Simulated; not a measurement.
Sn (diamond) was relaxed and computed twice (plane waves, PAW), once with PBE and once with r²SCAN.

|  | run 1 | run 2 |
|---|---|---|
| cell | a = b = c = 6.6564 Å, α = β = γ = 90.00° | a = b = c = 6.568 Å, α = β = γ = 90.00° |
| B₀ by P(V) fit (GPa) | 35.5 | 42.7 |

Q: Which run used which functional?

A: Run 1 is PBE, run 2 is r²SCAN.

Not the usual ambient phase: Sn, diamond. All cells were relaxed under the symmetry of their starts (and spin orders); stability against distortions was not tested throughout. Scalar-relativistic: spin–orbit coupling is off unless named, which matters more the heavier the elements.

Potentials: the earlier of the program's two PAW sets. The files were generated under PBE; for other functionals the program regenerates the frozen cores, and for LDA and PBEsol the local potential too.

The program is a plane-wave DFT code.
